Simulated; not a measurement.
## How far is this TiSi from the hull?

These are results of DFT PBE, scalar-relativistic, plane waves, PAW, not measurements. Settings: cutoff 420 eV, Γ-centred meshes spaced at most about 0.3 Å⁻¹, and about 0.25 Å⁻¹ or finer for metals (2π included), Gaussian smearing. No spin polarisation.

Energies over the elements count from the elements' standard structures at the same level, with no fitted energy shifts.

These are static total energies at zero pressure.

The competitors are the elements and 6 reference phases of this chemical system (from databases or known types: Ti3Si, Ti5Si, Ti5Si3, Ti5Si4, TiSi, TiSi2), relaxed at the same level; other known phases may be missing.

The candidate was reached from: a relaxed cell, shaken at random and relaxed again.

```
CELL_PARAMETERS angstrom
7.35451 -1.75940 0.00000
7.35451 1.75940 0.00000
-0.88414 0.00000 4.88883
ATOMIC_POSITIONS crystal
Ti 0.16267 0.16267 0.08005
Ti 0.39497 0.39497 0.44374
Ti 0.60503 0.60503 0.55626
Ti 0.83733 0.83733 0.91995
Si 0.00000 0.00000 0.24374
Si 0.23600 0.23600 0.64715
Si 0.00000 0.00000 0.75626
Si 0.76400 0.76400 0.35285
```

Q: Where does it stand against these competitors?

A: Not the lowest form: another structure of the same formula lies lower. Its formation energy is -0.592 eV/atom. The lowest competing phase at this composition is this:

```
phase    space group             source  share of atoms  ΔE_f (eV/atom)
 TiSi  Pnma (No. 62)  Materials Project          1.0000          -0.774
```

The candidate lies 182 meV/atom above this phase. The candidate matches no cell in the subsets of the Crystallography Open Database and the Materials Project at hand. It is metastable at best. Whether it is a true minimum wasn't tested by phonons. The Crystallography Open Database lists this formula in another space group (No. 25). It holds Si–Si chains (shortest 2.37 Å).
